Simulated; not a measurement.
Question: Bulk modulus by a P(V) fit from LDA minus that from PBE (% of the latter), each on its own relaxed cell (plane waves, PAW; no spin–orbit coupling, no Hubbard U), over 43 phases of the class «halides»: what sign and size do you expect?

Answer: Median 41 %; eight in ten lie between 25 and 72 %, and 100 % are above zero.

Some cases that may be named, with their rank among the 43 from the lowest: TaF3, ReO3 type 21 % (rank 2); LiCl, rock salt 29 % (rank 6); CsPbBr3, cubic perovskite 37 % (rank 19); NaI, rock salt 37 % (rank 20); TlCl, CsCl type 70 % (rank 36); TlBr, CsCl type 71 % (rank 38).

The phases are those computed here (of each formula those with measured values and the lowest at some level), not a balanced benchmark, and neither functional is the truth. Pairs that end in unlike spin orders or unlike minima (c/a over 6 % apart, 30 % for weakly bound crystals), magnets with 4f shells, solids of gases and phases set aside for tests are left out.

2 are weakly bound layers, chains or molecules.

Not the usual ambient phase: CsPbBr3, cubic perovskite. Standing as an ambient phase not checked: TaF3, ReO3 type. Unstable at this level: TaF3, ReO3 type with LDA. All cells were relaxed under the symmetry of their starts (and spin orders); stability against distortions was not tested throughout. Named crystals with no word on spin ran without spin polarisation. Scalar-relativistic: spin–orbit coupling is off unless named, which matters more the heavier the elements.

Potentials: the later of the program's two PAW sets.

The program is a plane-wave DFT code.
